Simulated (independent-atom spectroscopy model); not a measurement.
Model calculation of the angle-resolved photoelectron peak ratio of a uniform film on a substrate, with effective attenuation lengths from TPP-2M inelastic mean free paths (nominal band gaps) corrected for elastic scattering by the single-scattering albedo, Dirac-Hartree-Slater cross sections, magic-angle geometry in the dipole approximation. Angles are from the surface normal. Film NbN (8.38 g/cm³) on Si (2.33 g/cm³), photon energy 1253.6 eV, peaks Nb 3d5/2 (film) and Si 2s (substrate).

Attenuation lengths: 1.37 nm for the film peak in the film, 1.43 nm for the substrate peak in the film and 2.33 nm in the substrate.

Question: The model is R = R∞·[1 − exp(−d/(L_f cos θ))]/exp(−d/(L_s cos θ)), with L_f and L_s the lengths of the film and substrate peaks in the film, and R∞ = 3.182 the ratio of the two bulk signals. How thick is the film?

```
emission angle (°)  film/substrate ratio
                 0                  1.65
                10                  1.68
                20                  1.78
                30                  1.97
                40                  2.30
                45                  2.55
                50                  2.90
                55                  3.38
```

Answer: d = 0.58 nm. At normal emission 1 − exp(−d/L_f) = 0.346 and exp(−d/L_s) = 0.666, which gives R ≈ 1.65.
